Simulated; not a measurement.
# ZrSe2 (CdI2 type), scan of one atom of the cell

Relaxed ZrSe₂ (CdI2 type):

```
CELL_PARAMETERS angstrom
      3.73512     0.00000     0.00000
     -1.86756     3.23471     0.00000
      0.00000     0.00000     6.03104
ATOMIC_POSITIONS crystal
  Zr 0.00000 0.00000 0.00000
  Se 0.33333 0.66667 0.26509
  Se 0.66667 0.33333 0.73491
```

In each cell atom 1 (Zr, nearest neighbour Se at 2.684 Å; its periodic images, 3.7 Å or more away, move with it) moves by s·(0.577, 0.577, 0.577) (along Cartesian [111]), the rest being held.

Method: PBE-D3(BJ) (plane waves to 420 eV, PAW, scalar-relativistic). k mesh 12×12×6 (Γ-centred), Fermi-Dirac smearing 0.05 eV. Energies are smeared free energies. Compression counts positive. With partly filled bands, energies and forces of such displacements shift with the k mesh and the smearing. F∥ is the force on the atom along that direction. F⊥ is the part of the force across the line. At this level the bands of ZrSe2 touch or barely overlap; measurements give the solid a gap. The PAW data are the program's earlier set. ZrSe2 is run without spin polarisation. ZrSe2 was relaxed with its symmetry unable to fall. ΔE is measured from the undisplaced structure.

```
s (Å)   ΔE (eV/cell)  F∥ (eV/Å)  |F⊥| (eV/Å)  P (GPa)
------  ------------  ---------  -----------  -------
-0.540         1.281      5.727        3.305      8.1
-0.432         0.752      4.111        2.401      5.1
-0.324         0.386      2.716        1.697      2.8
-0.216         0.156      1.572        1.100      1.2
-0.108         0.036      0.692        0.546      0.3
0.000          0.000      0.000        0.000      0.0
0.108          0.036     -0.692        0.546      0.3
0.216          0.156     -1.572        1.100      1.2
0.324          0.386     -2.716        1.697      2.8
0.432          0.752     -4.111        2.401      5.1
0.540          1.281     -5.727        3.305      8.1
```

Read from the data:

```
Property                                                                                                                                              Result
--------------------------------------------------------  --------------------------------------------------------------------------------------------------
Energy at s = 0.540 Å                                                                                                                          1281 meV/cell
Force along the line at s = -0.540 Å                                                                                                               5.73 eV/Å
Symmetry of the curve                                                                                                          even: the same for both signs
Shape of the curve                                                                            a single well with its minimum at or next to zero displacement
Force constant k = d²E/ds² at s = 0 (finite differences)                                                                                          6.11 eV/Å²
Harmonic estimate at the end of the scan                  ½ks² = 891 meV/cell against the computed 1281 meV/cell, so the well is stiffer than harmonic there
```

The 11 points together took very roughly 23 core-minutes.

(A displaced cell: forces are minus the slopes of the energy, force constants its curvatures, and phonons follow from these.)
